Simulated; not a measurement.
Question: Each is relaxed and computed with r²SCAN in a plane-wave PAW code. Which is the only one with a gap?
A. TiGeSb, P4/nmm (Ti on 2c, Ge on 2a, Sb on 2c)
B. TiC, rock salt
C. TiO2, C2/m (Pearson symbol mS24)
D. TiSi, rock salt

Answer: C, TiO2, C2/m (Pearson symbol mS24). TiO2: gap 3.20 eV (indirect); TiC: metal; TiGeSb: metal; TiSi: metal. Constructed cells (a structure type filled with these elements, in neither database checked): TiSi, rock salt. Not the usual ambient phase: TiO2, C2/m (Pearson symbol mS24). Standing as an ambient phase not checked: TiGeSb, P4/nmm (Ti on 2c, Ge on 2a, Sb on 2c). All cells were relaxed under the symmetry of their starts (and spin orders); stability against distortions was not tested throughout. Rows with no word on spin ran without spin polarisation. Scalar-relativistic: spin–orbit coupling is off unless named, which matters more the heavier the elements.

Potentials: the later of the program's two PAW sets.
